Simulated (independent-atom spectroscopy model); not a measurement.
# In₅CuTe₈: photoelectron survey

Material: In₅CuTe₈, density 5.621 g/cm³ (from a DFT-relaxed cell). Simulated without chemical shifts from Dirac-Slater cross sections, dipole angular factors and TPP-2M paths; analyser transmission is flat. The TPP-2M gap parameter is set to 0, which shortens the paths if the solid is an insulator. At this photon energy non-dipole terms are ignored and TPP-2M is extrapolated. Listed are full shells bound by more than 14 eV, with kinetic energy above 150 eV and area above 1 % of the strongest (a doublet is listed only if both partners pass the cuts on binding and kinetic energy, and then whole if its stronger partner passes 1 %); Auger lines and the 2s levels of N, O and F are left out, and shallow levels are bands in real solids.

Conditions: photon energy 9251.7 eV, 54.7° between source and analyser.

```
binding energy (eV)  assignment  relative intensity
               40.4    Te 4d5/2                 1.0
               41.9    Te 4d3/2                0.76
               73.5       In 4p                 3.5
              103.3       Te 4p                 7.9
              122.9       In 4s                 2.2
              169.4       Te 4s                 4.4
              443.9    In 3d5/2                 2.6
              451.4    In 3d3/2                 1.9
              573.0    Te 3d5/2                 6.4
              583.4    Te 3d3/2                 4.7
              665.3    In 3p3/2                12.2
              703.2    In 3p1/2                 7.0
              820.8    Te 3p3/2                24.9
              827.2       In 3s                10.2
              870.8    Te 3p1/2                14.4
              932.7    Cu 2p3/2                 1.2
              952.3    Cu 2p1/2                0.65
             1006.0       Te 3s                19.1
             1096.7       Cu 2s                 2.4
             3730.0    In 2p3/2                53.3
             3938.0    In 2p1/2                30.2
             4238.0       In 2s                33.4
             4341.0    Te 2p3/2               100.0
             4612.0    Te 2p1/2                56.2
             4939.0       Te 2s                53.6
             8979.0       Cu 1s                 2.4
```

Question: How do the shares of the listed intensity compare with the atomic fractions?

Answer: Te: 64.3 % of the intensity, 57.1 % of the atoms; In: 34.3 % of the intensity, 35.7 % of the atoms; Cu: 1.5 % of the intensity, 7.1 % of the atoms. Subshell cross sections and mean free paths differ from peak to peak.
